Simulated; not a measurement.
# Profile along the B–O line in B2O3 (space group P3_121)

B2O3 (space group P3_121)

```
CELL_PARAMETERS angstrom
      4.34908     0.00000     0.00000
     -2.17454     3.76641     0.00000
      0.00000     0.00000     8.37155
ATOMIC_POSITIONS crystal
  B  0.76771 0.60152 0.77479
  B  0.39848 0.16618 0.10813
  B  0.83382 0.23229 0.44146
  B  0.60152 0.76771 0.22521
  B  0.16618 0.39848 0.89187
  B  0.23229 0.83382 0.55854
  O  0.14690 0.54911 0.46026
  O  0.45089 0.59779 0.79360
  O  0.40221 0.85310 0.12693
  O  0.54911 0.14690 0.53974
  O  0.59779 0.45089 0.20640
  O  0.85310 0.40221 0.87307
  O  0.00000 0.84077 0.66667
  O  0.15923 0.15923 0.00000
  O  0.84077 0.00000 0.33333
```

Fields along a shortest B–O line of a (1 -1 0 0) plane (1.37 Å), from B to O, interpolated on the slice's grid (step about 0.3 Å). All values below come from PBEsol (plane waves to 420 eV, PAW, scalar-relativistic). k mesh 7×7×4. Inside the PAW spheres the values are not all-electron values, and peaks at nuclei hang on which shells count as valence. B2O3 was relaxed with its symmetry unable to fall.

```json
[
 {"distance from B (Å)": "0.00", "valence electron density (e/Å³)": "0.29", "electron localisation function": "x", "density of the highest valence band (e/Å³)": "0.001", "density of the lowest conduction band (e/Å³)": "0.005"},
 {"distance from B (Å)": "0.07", "valence electron density (e/Å³)": "0.29", "electron localisation function": "x", "density of the highest valence band (e/Å³)": "0.001", "density of the lowest conduction band (e/Å³)": "0.006"},
 {"distance from B (Å)": "0.14", "valence electron density (e/Å³)": "0.35", "electron localisation function": "x", "density of the highest valence band (e/Å³)": "0.001", "density of the lowest conduction band (e/Å³)": "0.006"},
 {"distance from B (Å)": "0.21", "valence electron density (e/Å³)": "0.47", "electron localisation function": "x", "density of the highest valence band (e/Å³)": "0.001", "density of the lowest conduction band (e/Å³)": "0.007"},
 {"distance from B (Å)": "0.27", "valence electron density (e/Å³)": "0.66", "electron localisation function": "x", "density of the highest valence band (e/Å³)": "0.002", "density of the lowest conduction band (e/Å³)": "0.007"},
 {"distance from B (Å)": "0.34", "valence electron density (e/Å³)": "0.87", "electron localisation function": "0.36", "density of the highest valence band (e/Å³)": "0.003", "density of the lowest conduction band (e/Å³)": "0.008"},
 {"distance from B (Å)": "0.41", "valence electron density (e/Å³)": "1.09", "electron localisation function": "0.56", "density of the highest valence band (e/Å³)": "0.004", "density of the lowest conduction band (e/Å³)": "0.008"},
 {"distance from B (Å)": "0.48", "valence electron density (e/Å³)": "1.30", "electron localisation function": "0.73", "density of the highest valence band (e/Å³)": "0.005", "density of the lowest conduction band (e/Å³)": "0.008"},
 {"distance from B (Å)": "0.55", "valence electron density (e/Å³)": "1.52", "electron localisation function": "0.84", "density of the highest valence band (e/Å³)": "0.006", "density of the lowest conduction band (e/Å³)": "0.008"},
 {"distance from B (Å)": "0.62", "valence electron density (e/Å³)": "1.77", "electron localisation function": "0.87", "density of the highest valence band (e/Å³)": "0.008", "density of the lowest conduction band (e/Å³)": "0.009"},
 {"distance from B (Å)": "0.69", "valence electron density (e/Å³)": "2.08", "electron localisation function": "0.87", "density of the highest valence band (e/Å³)": "0.008", "density of the lowest conduction band (e/Å³)": "0.009"},
 {"distance from B (Å)": "0.75", "valence electron density (e/Å³)": "2.50", "electron localisation function": "0.86", "density of the highest valence band (e/Å³)": "0.008", "density of the lowest conduction band (e/Å³)": "0.009"},
 {"distance from B (Å)": "0.82", "valence electron density (e/Å³)": "3.05", "electron localisation function": "0.83", "density of the highest valence band (e/Å³)": "0.008", "density of the lowest conduction band (e/Å³)": "0.008"},
 {"distance from B (Å)": "0.89", "valence electron density (e/Å³)": "3.73", "electron localisation function": "0.79", "density of the highest valence band (e/Å³)": "0.007", "density of the lowest conduction band (e/Å³)": "0.008"},
 {"distance from B (Å)": "0.96", "valence electron density (e/Å³)": "4.54", "electron localisation function": "0.73", "density of the highest valence band (e/Å³)": "0.009", "density of the lowest conduction band (e/Å³)": "0.007"},
 {"distance from B (Å)": "1.03", "valence electron density (e/Å³)": "5.39", "electron localisation function": "0.64", "density of the highest valence band (e/Å³)": "0.012", "density of the lowest conduction band (e/Å³)": "0.007"},
 {"distance from B (Å)": "1.10", "valence electron density (e/Å³)": "6.19", "electron localisation function": "x", "density of the highest valence band (e/Å³)": "0.016", "density of the lowest conduction band (e/Å³)": "0.006"},
 {"distance from B (Å)": "1.16", "valence electron density (e/Å³)": "6.85", "electron localisation function": "x", "density of the highest valence band (e/Å³)": "0.015", "density of the lowest conduction band (e/Å³)": "0.005"},
 {"distance from B (Å)": "1.23", "valence electron density (e/Å³)": "7.33", "electron localisation function": "x", "density of the highest valence band (e/Å³)": "0.011", "density of the lowest conduction band (e/Å³)": "0.006"},
 {"distance from B (Å)": "1.30", "valence electron density (e/Å³)": "7.61", "electron localisation function": "x", "density of the highest valence band (e/Å³)": "0.005", "density of the lowest conduction band (e/Å³)": "0.006"},
 {"distance from B (Å)": "1.37", "valence electron density (e/Å³)": "7.72", "electron localisation function": "x", "density of the highest valence band (e/Å³)": "0.004", "density of the lowest conduction band (e/Å³)": "0.006"}
]
```

x: too close to a nucleus for the ELF to mean much. Band densities are of whole bands, smooth part only.

Density on the B–O line (1.37 Å) at its midpoint: 2.08 e/Å³. ELF at that point: 0.9. ELF maximum in the middle third of the B–O line: 0.87, 0.7 Å from B.
